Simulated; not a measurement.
Ga:
```yaml
crystal:
  lattice:
    - [2.73262, 0.00000, 0.00000]
    - [0.00000, 3.34559, 0.00000]
    - [-1.35576, 0.00000, 3.97000]
  atoms:
    - { symbol: Ga, position: [0.36473, 0.75000, 0.23277] }
    - { symbol: Ga, position: [0.63527, 0.25000, 0.76723] }
```

Relaxed with r²SCAN. Special points in fractions of this cell's reciprocal vectors: Γ (0.000, 0.000, 0.000); Z (0.000, 0.500, 0.000); D (0.000, 0.500, 0.500); B (0.000, 0.000, 0.500); A (-0.500, 0.000, 0.500); E (-0.500, 0.500, 0.500); C2 (-0.500, 0.500, 0.000); Y2 (-0.500, 0.000, 0.000).

Problem. List the band energies nearest the Fermi level at these points for r²SCAN in a plane-wave PAW code.

Solution. In eV from the Fermi level; about four levels below and three above (degenerate sets whole), none deeper than 8.9 eV; … stands for higher levels left out; points with the same levels are listed once.

| k | below | above |
|---|---|---|
| Γ | -2.25 -1.42 | 1.33 5.58 10.46 |
| Z | -8.39 -8.39 | 1.68 1.68 2.91 2.91 |
| D | -6.46 -6.46 -4.71 -4.71 | 11.83 11.83 … |
| B | – | 3.75 4.74 6.02 |
| A | -6.29 -5.40 -1.55 | 0.36 6.19 6.96 |
| E | -2.96 -2.96 -1.80 -1.80 | 2.15 2.15 … |
| C2 | -2.97 -2.97 -1.82 -1.82 | 2.18 2.18 … |
| Y2 | -6.31 -5.42 -1.49 | 0.41 6.20 6.94 |

Space group P2_1/m. The first step of the workflow began from a Materials Project structure, measured or hypothetical; the Crystallography Open Database files this formula in space group No. 63, but the cells were not matched. It is not the phase usual at ambient conditions (space group No. 64). The cell lies within 0.08 Å of space group Cmcm, so the lower symmetry may be a remainder of the relaxation. The r²SCAN relaxation kept the symmetry of its start; of distortions, only those at the zone centre were tested. Scalar-relativistic: spin–orbit coupling is off unless named, which matters more the heavier the elements.

Potentials: the later of the program's two PAW sets.
